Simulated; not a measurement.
Phonon spectrum of Mg₃CdO₄

Method: DFT PBE, scalar-relativistic, plane waves, PAW. Cutoff 420 eV, 10×10×4 k-points (Γ-centred), fixed occupations. No spin polarisation. Phonons by linear response, acoustic sum rule imposed.

The cell, relaxed at this level:
```xyz
8
Lattice="3.1358 0.0000 0.0000 0.0000 3.1358 0.0000 0.0000 0.0000 8.8458" Properties=species:S:1:pos:R:3 pbc="T T T"
Mg    0.0000    0.0000    6.5221
Mg    0.0000    0.0000    2.3237
Mg    1.5679    1.5679    4.4229
Cd    1.5679    1.5679    0.0000
O     0.0000    0.0000    0.0000
O     1.5679    1.5679    2.3642
O     0.0000    0.0000    4.4229
O     1.5679    1.5679    6.4816
```

The structure comes from a generated guess, relaxed at this level; another structure or a mixture of phases may lie lower. The q mesh is coarse, so values between its points are rough.

Force constants from linear response on a 2×2×1 q mesh.

Path: Γ–X–M–Γ–Z–R–A–Z | X–R | M–A. Only the points of the 2×2×1 mesh were computed; the rest is interpolation, which is rough on so few points. At q = (0.000, -0.500, 0.000) a computed mode is imaginary, 41i cm⁻¹, so the cell is unstable at this level. Distance along the path (Å⁻¹), then the branches (cm⁻¹, negative for imaginary; the LO field is included):
```
0.000  0 0 0 112 112 164 183 183 188 227 230 234 258 258 282 320 320 369 395 463 493 548 582 592
0.251  46 61 93 117 138 142 163 183 226 233 235 236 254 283 305 315 330 368 396 452 492 543 574 594
0.501  77 92 108 131 155 183 184 200 216 234 244 263 290 302 316 336 358 377 412 423 488 532 559 588
0.751  20 107 134 151 183 184 199 231 233 237 243 286 298 305 342 348 384 388 413 455 483 515 539 576
1.002  -41 106 154 173 176 186 192 227 240 259 270 274 278 319 352 359 371 389 437 486 491 497 517 569
1.252  -19 105 152 178 191 194 201 250 253 255 270 272 290 321 355 365 379 403 428 481 481 492 509 561
1.503  49 104 145 158 212 227 232 259 259 260 280 310 311 316 360 366 389 402 449 472 473 476 492 543
1.753  67 104 135 139 226 240 250 259 262 276 295 318 318 329 330 384 388 422 455 456 467 473 507 528
2.004  72 104 129 129 237 237 247 268 268 285 298 298 318 326 326 395 395 444 445 458 458 465 523 523
2.358  62 103 120 158 219 238 242 259 270 278 296 306 322 331 335 370 380 415 437 466 471 489 508 521
2.712  52 96 103 166 193 213 219 242 263 268 269 284 311 315 322 340 371 386 390 479 480 508 530 544
3.066  63 76 119 127 141 148 152 219 221 240 245 254 268 289 313 316 337 368 385 465 490 538 565 583
3.421  0 0 0 112 112 164 183 183 188 227 230 234 258 258 282 320 320 369 395 463 493 548 582 592
3.465  10 10 16 111 111 183 183 183 227 227 234 234 258 258 280 284 320 320 396 463 463 535 583 664
3.554  29 29 47 106 106 174 185 185 227 227 234 234 258 258 277 290 320 320 396 463 463 534 584 664
3.643  48 48 77 97 97 158 186 186 227 227 234 234 257 257 276 295 320 320 394 463 463 533 586 664
3.731  63 63 86 86 102 139 187 187 227 227 234 234 257 257 276 298 321 321 394 463 463 532 587 663
3.901  70 72 84 86 121 138 187 191 199 227 230 234 256 262 289 319 323 334 390 460 461 532 584 656
4.151  90 92 103 109 112 176 184 186 222 233 240 249 256 293 310 329 343 376 407 439 456 526 571 625
4.402  68 100 124 131 156 185 208 220 226 235 238 288 293 294 322 350 387 390 405 440 457 515 553 599
4.652  53 100 150 161 184 187 188 229 234 239 259 280 292 324 342 371 376 395 423 459 480 502 528 581
4.903  52 100 154 179 181 183 193 234 236 244 265 281 288 328 345 380 381 387 427 460 489 498 517 576
5.153  56 100 148 164 203 212 217 242 260 266 276 285 302 326 354 374 387 411 428 460 472 488 504 559
5.404  66 103 140 144 221 238 245 260 263 264 291 316 319 325 346 372 387 410 458 461 463 484 490 537
5.654  77 108 133 133 232 236 242 268 269 283 297 308 320 324 327 390 391 437 447 458 464 466 519 524
5.957  75 107 129 138 232 236 242 264 271 281 298 311 321 323 328 387 388 433 450 453 465 470 519 523
6.311  60 101 112 169 211 214 235 268 271 273 285 292 321 326 342 343 372 415 417 452 481 492 512 539
6.665  71 88 98 143 179 182 185 228 249 251 257 270 282 298 316 335 360 365 413 444 469 514 554 592
7.019  69 79 79 101 127 143 168 197 200 223 234 239 259 264 294 320 325 352 387 455 464 531 582 649
7.196  -41 106 154 173 176 186 192 227 240 259 270 274 278 319 352 359 371 389 437 486 491 497 517 569
7.285  -33 105 154 173 176 186 192 227 240 254 269 278 279 320 350 362 371 389 436 482 491 498 517 571
7.374  20 103 154 174 176 185 192 227 240 245 267 278 285 323 348 369 371 389 434 474 491 498 518 574
7.463  44 100 154 174 176 185 192 227 238 240 265 278 289 326 345 371 377 389 431 464 492 499 519 577
7.551  51 100 154 175 176 184 192 227 236 240 264 278 290 328 345 371 381 389 429 460 492 499 519 579
7.596  72 104 130 130 237 237 246 269 269 285 298 298 318 326 326 395 395 444 445 458 458 465 523 523
7.685  74 105 130 130 236 236 244 269 269 287 298 298 317 326 326 394 394 444 445 458 458 465 523 523
7.773  77 107 131 131 235 235 242 270 270 288 298 298 316 326 326 394 394 444 444 458 458 466 523 523
7.862  78 109 132 132 235 235 240 270 270 290 298 298 316 326 326 394 394 443 444 458 458 466 523 523
```

Timing: the PBE phonon run behind this took 55 min of wall time on one thread of Intel Xeon at 2.5 GHz (Skylake/Cascade Lake), with a peak memory of 1.9 GiB. The command was `dft run input.yaml --threads 1 --pin off --max-ram 2560MiB --backend cpu --events-out ev --progress --plain --runs-dir out`. The host was shared with other jobs. The program was a development build.
